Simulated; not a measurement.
According to plane-wave PAW PBE, GeI₂ in the CdI2 type structure (P-3m1) relaxes to a = 4.302 Å, c = 7.758 Å. Ge has 6 nearest neighbours from 3.03 Å (octahedral); I has 3 nearest neighbours from 3.03 Å (trigonal pyramidal). Against the elements it lies at -0.35 eV/atom, with no fitted shifts.

The Kohn–Sham gap is 2.01 eV (indirect). The valence maximum lies on the H–A line, 72 % of the way from H and the conduction minimum at A. Electrons at the band edge weigh 0.22, 0.22, 2.0 mₑ (principal values). The hole mass is 0.83, 0.99, 10 mₑ (principal values).

The workflow started from an entry of the Crystallography Open Database (COD), which files this formula under 2 space groups. Whether it is the stable phase at ambient conditions was not checked. The PBE relaxation kept the symmetry of its start; whether a distortion lowers the energy is not shown. The volume moved by 24 % from the start of the relaxation. A crystal of weakly bound layers computed without a dispersion correction: the cell and the soft elastic constants depend strongly on that. The references are the lowest solids computed at this level, not always the standard phases. Spin–orbit coupling is left out wherever it is not named.

Potentials: the later of the program's two PAW sets.
